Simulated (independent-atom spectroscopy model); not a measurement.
Model calculation of the refractive index n = 1 − δ + i β from Henke atomic scattering factors, independent atoms; the tables cover 30 eV to 30 keV.

The intended calculation: Cl, density 2.04 g/cm³, photon energy 17479.3 eV.

Task: This was typed. What does the program do?

```yaml
formula: Cl
density: 2.04   # g/cm3
photon_energy: 12   # eV
```

Result: It refuses the input: photon energy outside the tables. The typed 12 eV is below 30 eV. The sound input gives δ = 1.341e-06 and β = 1.248e-08.
